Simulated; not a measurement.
# Is this NbTe8Mo3 stable against decomposition?

Method: DFT PBE, scalar-relativistic, plane waves, PAW. Settings: cutoff 420 eV, Γ-centred meshes spaced at most about 0.3 Å⁻¹, and about 0.25 Å⁻¹ or finer for metals (2π included), Gaussian smearing. No spin polarisation.

Formation energies are uncorrected and refer to the elements' standard structures at the same level.

Temperature and zero-point effects are left out. No dispersion correction is applied, so the spacing and binding between layers, chains or molecules are poorly described (NbTe8Mo3 P-3m1, Te2Mo P6_3/mmc, NbTe2 C2/m). Spin–orbit coupling, which can matter for Te, is left out. The reference form of Te is held partly by dispersion forces, which this level lacks.

The competitors are the elements and 10 reference phases of this chemical system (from databases or known types, among them Nb2Te3, Nb3Te, Nb3Te4, Nb5Te4, NbTe, NbTe2, NbTe4, Te2Mo), relaxed at the same level; other known phases may be missing.

The candidate was reached from: Nb/Mo ordered on a cell of NbTe2.

```
Nb Te Mo
1.0
     3.55083    0.00000    0.00000
    -1.77541    3.07511    0.00000
     0.00000    0.00000   31.41654
Nb Te Mo
1 8 3
Direct
  0.00000 0.00000 0.00000
  0.66667 0.33333 0.19498
  0.66667 0.33333 0.44142
  0.66667 0.33333 0.68785
  0.66667 0.33333 0.93924
  0.33333 0.66667 0.06076
  0.33333 0.66667 0.31215
  0.33333 0.66667 0.55858
  0.33333 0.66667 0.80502
  0.00000 0.00000 0.25358
  0.00000 0.00000 0.50000
  0.00000 0.00000 0.74642
```

**Question.** Where does it stand against these competitors?

**Answer.** Not stable. Its formation energy is -0.171 eV/atom. The lowest competing mixture at this composition is this:

| phase | space group | source | share of atoms | ΔE_f (eV/atom) |
| --- | --- | --- | --- | --- |
| Te2Mo | P6_3/mmc (No. 194) | Materials Project | 0.7500 | -0.267 |
| NbTe2 | C2/m (No. 12) | COD | 0.2500 | -0.462 |

The mixture lies at -0.316 eV/atom, and the candidate lies 145 meV/atom above it. The candidate matches no cell in the subsets of the Crystallography Open Database and the Materials Project at hand. It is metastable at best. Whether it is a true minimum wasn't tested by phonons.
